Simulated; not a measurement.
CdSiN2:
```yaml
crystal:
  lattice:
    - [1.44882, 0.83647, 5.96448]
    - [-1.44882, 0.83647, 5.96448]
    - [0.00000, -1.67295, 5.96448]
  atoms:
    - { symbol: Cd, position: [0.50000, 0.50000, 0.50000] }
    - { symbol: Si, position: [0.00000, 0.00000, 0.00000] }
    - { symbol: N, position: [0.61455, 0.61455, 0.61455] }
    - { symbol: N, position: [0.38545, 0.38545, 0.38545] }
```

Relaxed with r²SCAN+D4. Special points in fractions of this cell's reciprocal vectors: Γ (0.000, 0.000, 0.000); T (0.500, 0.500, 0.500); H2 (0.820, 0.180, 0.500); H0 (0.500, -0.180, 0.180); L (0.500, 0.000, 0.000); S0 (0.340, -0.340, 0.000); S2 (0.660, 0.000, 0.340); F (0.500, 0.000, 0.500).

Problem. List the band energies nearest the valence-band maximum at these points for r²SCAN+D4 in a plane-wave PAW code.

Solution. In eV from the valence-band maximum; about four levels below and two above (degenerate sets whole), none deeper than 8.9 eV; … stands for higher levels left out; points with the same levels are listed once.

```csv
k,below,above
Γ,-1.11 -1.11 -0.37 -0.37,1.26 6.95 …
T,-1.30 -1.30 -0.16 -0.16,3.64 5.81 …
H2,-5.05 -3.65 -1.17 -0.97,3.35 3.87 …
L,-3.26 -2.20 -1.85 -0.67,0.36 5.50 …
S0,-4.84 -3.75 -1.13 -1.03,3.58 3.70 …
F,-3.48 -2.87 -1.70 -0.34,1.00 6.24 …
```

Space group R-3m. The start of the workflow was typed in or built on a structure type; neither database checked (COD, Materials Project) lists it. Whether it is the stable phase at ambient conditions was not checked. The cell was relaxed with r²SCAN+D4 under the symmetry of its start; its stability against distortions is not shown here. The volume moved by -44 % from the start of the relaxation. Scalar-relativistic: spin–orbit coupling is off unless named, which matters more the heavier the elements.

Potentials: the later of the program's two PAW sets.
